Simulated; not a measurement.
# What DFT gives for AlC

```
Al C
1.0
     0.00000    2.37981    2.37981
     2.37981    0.00000    2.37981
     2.37981    2.37981    0.00000
Al C
1 1
Cartesian
  0.0000 0.0000 0.0000
  1.1899 1.1899 1.1899
```

The numbers come from plane-wave PAW DFT: r2SCAN, no spin polarisation, 500 eV, 9×9×9 Γ-centred k points, gaussian occupations (width 0.0263 eV). Nothing was relaxed.

Stress: The pressure is -10.0 GPa (compression positive), so with the atoms held at these fractions the cell would first shrink.
Forces: The forces vanish by the symmetry of the sites.
Formation energy: 0.61 eV an atom against the elements' usual phases (free molecules for gases, crystals otherwise, with no correction for O₂ or N₂), so at this geometry it isn't bound against them. Relaxing would lower it.
Electronic structure: It is a metal, with about 1.6 states/eV a cell as the mean within 0.25 eV of the Fermi level, mostly C p (84 %) and Al p (13 %).

Origin: a known structure type with other elements, at an estimated volume, so it need not be a known compound. Caveats: many states at the Fermi level without spin polarisation, so a magnetic state may lie lower.

Time and hardware: the run behind this (2 atoms in its input) took 20 s of wall time on one thread (processor not recorded). The program was a development build.
